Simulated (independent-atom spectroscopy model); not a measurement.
Calculated by the mixture rule from the Elam, Ravel and Sieber tables (narrow beam). Densities come from database cells, mostly DFT-relaxed, and some compounds are hypothetical. Photon energy 10 keV.

**Question.** Which material comes closest to a target of 0.019 for narrow-beam half-value layer (mm)?
A. TiAl₄Ni₁₅ (7.708 g/cm³)
B. Zr₉Ni₂P₄ (6.588 g/cm³)
C. Hf₉NiW₄ (14.27 g/cm³)
D. MnCdF₅ (4.148 g/cm³)
E. TbTl (11.349 g/cm³)
F. ThRu₂ (12.872 g/cm³)

**Answer.** D. The values are Hf₉NiW₄ 0.00257; TbTl 0.00315; ThRu₂ 0.00396; TiAl₄Ni₁₅ 0.00485; Zr₉Ni₂P₄ 0.0124; MnCdF₅ 0.0190.
